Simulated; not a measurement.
A run. Input:

Input:
```yaml
crystal:
  lattice:
    - [4.3241080654, 0.0, 0.0]
    - [-2.1620540327, 3.7447874333, 0.0]
    - [0.0, 0.0, 5.4170687124]
  atoms:
    - { symbol: La, position: [0.3333333333, 0.6666666667, 0.25] }
    - { symbol: La, position: [0.6666666667, 0.3333333333, 0.75] }
    - { symbol: F, position: [0.3333333333, 0.6666666667, 0.75] }
    - { symbol: F, position: [0.6666666667, 0.3333333333, 0.25] }
kpoints:
  mp_grid: { grid: [11, 11, 8] }
hamiltonian:
  xc: r2scan
  pseudopotentials: { kind: paw }
scf:
  occupations: { method: gaussian, width: 0.05 }
relax:
  f_tol: 0.002
  max_steps: 60
  cell: { stress_tol: 0.008 }
output: { eigenvalues: true }
```

Output (shortened):

```
Pseudopotential: La, paw, valence charge 11
Pseudopotential: F, paw, valence charge 7
Functional definition: r2SCAN
Crystal: 4 atoms, lattice volume = 87.718 Å³
Basis set: ecut = 500 eV, 2209 PW (Γ), exchange–correlation on 128×128×160 points (64 copies of the dense FFT grid, shifted against one another)
Bands: 22, of which v1, the nominal top of the filled ones, is band 18 counted from 1 (17 counted from 0)
Symmetry: 24 space group operations
Space group: P63/mmc (ITA 194), of the structure as read, at distance tolerance 4.4e-5 Å
k-points: 80 of 968
SCF 1 converged in 9 iterations: F = -14153.831818 eV  dr2 = 1.09e-8
relax step   1: F+E_penalty+E_count = -14153.83181819 eV  Δ(F+E_penalty+E_count) = +0.000e0 eV  max|allowed force component| = 7.199e-17 eV/Å  Δτ_max = 0.0000 Å  P = +0.014 GPa  Ω = 87.718 Å³  (9 SCF iters, dr2 threshold 1.00e-7 eV, accepted)
Crystal: 4 atoms, lattice volume = 87.795 Å³
SCF 2 converged in 5 iterations: F = -14153.831854 eV  dr2 = 1.93e-9
relax step   2: F+E_penalty+E_count = -14153.83185402 eV  Δ(F+E_penalty+E_count) = -3.582e-5 eV  max|allowed force component| = 1.435e-16 eV/Å  Δτ_max = 0.0000 Å  P = -0.019 GPa  Ω = 87.795 Å³  energy of the carried Pulay correction = -2.611e-5 eV  (5 SCF …
Crystal: 4 atoms, lattice volume = 87.736 Å³
SCF 3 converged in 5 iterations: F = -14153.831883 eV  dr2 = 2.28e-9
relax step   3: F+E_penalty+E_count = -14153.83188271 eV  Δ(F+E_penalty+E_count) = -2.870e-5 eV  max|allowed force component| = 7.416e-17 eV/Å  Δτ_max = 0.0000 Å  P = +0.040 GPa  Ω = 87.736 Å³  energy of the carried Pulay correction = +4.215e-6 eV  (5 SCF …
Crystal: 4 atoms, lattice volume = 87.781 Å³
SCF 4 converged in 8 iterations: F = -14153.831868 eV  dr2 = 1.42e-13
relax step   4: F+E_penalty+E_count = -14153.83186756 eV  Δ(F+E_penalty+E_count) = -1.354e-5 eV  max|allowed force component| = 1.368e-16 eV/Å  Δτ_max = 0.0000 Å  P = -0.001 GPa  Ω = 87.781 Å³  energy of the carried Pulay correction = -1.765e-5 eV  (8 SCF iters, accepted)
Crystal: 4 atoms, lattice volume = 87.781 Å³
SCF 5 converged in 7 iterations: F = -14153.831881 eV  dr2 = 5.64e-14
relax step   5: F+E_penalty+E_count = -14153.83188093 eV  Δ(F+E_penalty+E_count) = -1.336e-5 eV  max|allowed force component| = 1.363e-16 eV/Å  Δτ_max = 0.0000 Å  P = -0.002 GPa  Ω = 87.781 Å³  stress off target by 4.20e-3 GPa  SCF on the basis re-selected at …
SCF converged after 7 iterations
Stability not checked: this state was not tested for a lower state beside it, because too few of the mixer's solves of this state at the end of the SCF gave a …
Free energy (F): -14153.831881 eV
Harris-Foulkes:  -14153.831881 eV  (|F-HF|=0.00e0)
Internal energy: -14153.829609 eV  (E = F + TS)
E sigma→0 (E₀):  -14153.830745 eV
Entropy (-TS):   -0.002272 eV (-0.568 meV/atom)
Fermi energy:    11.455764 eV
--- Per-component energies (eV) ---
  E_band       = -161.278609
  E_kinetic    = 801.040040
  E_local      = -2006.303567  (includes V_loc(G=0)·N_el)
  E_nonlocal   = 336.283143
  E_hartree    = 746.471869
  E_xc         = -422.447204
  E_vxc        = -551.479120  (∫ρ·V_xc dr)
  E_paw        = -11283.019723  (= ΣΔE_a)
  E_vpaw       = -266.307829  (= ΣTr[D̂ρ^β])
  E_aug_tail   = 0.002046  (compensation charges beyond the density's cutoff)
  E_vtau       = 32.542944  (kinetic-family band-sum trace: ∫τ·v_τ [+ j·A + Jᵃ·Aᵃ] dr)
  E_ewald      = -2325.930455
  E_core_change = 0.074242  (= ΣΔE_core)
  E_smearing   = -0.002272  (= −TS)
  E_closure    =  0.000000  (closes the sum)
  Σ components = -14153.831881   (vs F -14153.831881, Δ=0.00e0)
--- Forces (eV/Å), atoms counted from 1 ---
  atom   1  La     0.00000000     0.00000000     0.00000000
  atom   2  La     0.00000000     0.00000000     0.00000000
  atom   3  F      0.00000000     0.00000000     0.00000000
  atom   4  F      0.00000000     0.00000000     0.00000000
  max |Σ_I F_I| component: 5.55e-17 eV/Å
--- Stress (GPa, compression-positive) ---
       -0.004203       0.000000       0.000000
        0.000000      -0.004203       0.000000
        0.000000       0.000000       0.003376
  P = ⅓ Tr σ = -0.0017 GPa (-0.017 kbar)
--- Band table (eV; the first three rows and the last of 80) ---
  k-point 0: bands = ["-23.5104", "-23.1688", "-16.7000", "-16.5056", "-7.5400", "-6.7361", "-6.7361", "-6.3065", "-6.3065", "-6.1716", "2.6214", "2.6214", "2.9165", "2.9165", "2.9999", "3.4587", "9.7210", "11.6741", "11.6741", "12.6432", "12.6477", "12.6477"]…
  k-point 1: bands = ["-23.4972", "-23.1814", "-16.6993", "-16.5192", "-7.4629", "-6.7201", "-6.7201", "-6.3231", "-6.3231", "-6.1899", "2.6261", "2.6261", "2.8994", "2.8994", "2.9062", "3.3559", "9.8586", "11.7563", "11.7563", "12.5405", "12.6694", "12.6694"]…
  k-point 2: bands = ["-23.4595", "-23.2176", "-16.6942", "-16.5554", "-7.2507", "-6.6743", "-6.6743", "-6.3704", "-6.3704", "-6.2596", "2.6428", "2.6428", "2.7082", "2.8529", "2.8529", "3.0974", "10.2156", "11.9782", "11.9782", "12.2332", "12.7294", "12.7294"]
  k-point 79: bands = ["-23.2452", "-23.2452", "-16.9080", "-16.9080", "-6.8294", "-6.8294", "-6.6947", "-6.6947", "-6.0613", "-6.0613", "2.3976", "2.3976", "2.6732", "2.6732", "3.4788", "3.4788", "10.7233", "10.7233", "12.4423", "12.4423", "12.7047", "12.7047"]
--- Relaxed structure (4 steps of the walk, 3 accepted, 1 SCFs on fresh bases) ---
  F+E_penalty+E_count = -14153.83188093 eV   max|allowed force component| = 1.363e-16 eV/Å   (the final SCF, on the basis selected at the relaxed cell)
  cell:  # Å, volume = 87.7806 Å³
    - [4.321864309813198, 0.0, 0.0]
    - [-2.160932154906599, 3.7428442840075284, 0.0]
    - [0.0, 0.0, 5.426575097584682]
  atoms:
    - { symbol: La, position: [0.33333333333333326, 0.6666666666666665, 0.25] }
    - { symbol: La, position: [0.6666666666666665, 0.33333333333333326, 0.7500000000000001] }
    - { symbol: F, position: [0.33333333333333326, 0.6666666666666665, 0.7500000000000001] }
    - { symbol: F, position: [0.6666666666666665, 0.33333333333333326, 0.25] }
```

Cost: about 110 core-seconds (a rough figure) on shared cores.

Space group P6_3/mmc. The first step of the workflow began from a Materials Project structure, measured or hypothetical; the Crystallography Open Database copy checked does not list it. Its standing as an ambient phase is unchecked. The cell was relaxed with r²SCAN under the symmetry of its start; its stability against distortions is not shown here. Scalar-relativistic: spin–orbit coupling is off unless named, which matters more the heavier the elements.

Potentials: the later of the program's two PAW sets.

The program is a plane-wave DFT code.
